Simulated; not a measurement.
### Question
Free-standing sheets of RuF3, BiI3-type layer and Se, β-tellurene-type layer are relaxed with r²SCAN+D4 (plane waves, PAW). Aligned at the vacuum level, what band offsets and what type of junction result?

### Answer
RuF3: VBM -6.70, CBM -6.28 eV; Se: VBM -5.32, CBM -3.70 eV. Valence offset 1.39 eV (Se higher), conduction offset 2.58 eV (RuF3 lower): type III (broken gap).

Natural alignment of Kohn–Sham levels: no interface dipole, strain or quasiparticle shift.

Spin orders computed, not proven ground states: RuF3, BiI3-type layer ferromagnetic. All cells were relaxed under the symmetry of their starts (and spin orders); stability against distortions was not tested throughout. Spin–orbit coupling is left out wherever it is not named. Constructed layers (a layer type filled with these elements): RuF3, BiI3-type layer; Se, β-tellurene-type layer.

Potentials: the later of the program's two PAW sets.
